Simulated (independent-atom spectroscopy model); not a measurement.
Calculated thin-foil intensities (RBEB ionisation, xraylib yields and rates) for an ideal detector. Only a fixed set of main lines is modelled (Kα, Kβ; from Sc Lℓ, Lη, Lα, Lβ1-4,6,15, Lγ1-3; from Gd Mα and Mβ, which are rough), and Siegbahn partners within 80 eV are merged at their weighted mean. Lines under 0.5 % are left out. Conditions: 100 keV beam, spectrum up to 10 keV.

Q: Every element of the compound shows at least one peak. Which elements are present, and in what ratio?

```
energy (keV)  relative intensity
       0.677               100.0
       1.204                 1.9
       1.245                0.72
       1.379                42.6
       1.419                18.2
       1.490                 2.5
```

In this model the signal per atom, relative to the largest, is 0.587 for the peak at 0.677, 1.00 for the peak at 1.379.

A: SeF₄. Assignments: 0.677 F Kα1,2, 1.204 Se Lℓ, 1.245 Se Lη, 1.379 Se Lα1,2, 1.419 Se Lβ1, 1.490 Se Lβ3,4. Intensity over signal per atom gives F 100.0/0.587 ≈ 170, Se 42.6/1.00 ≈ 43, in the ratio 4 : 1.
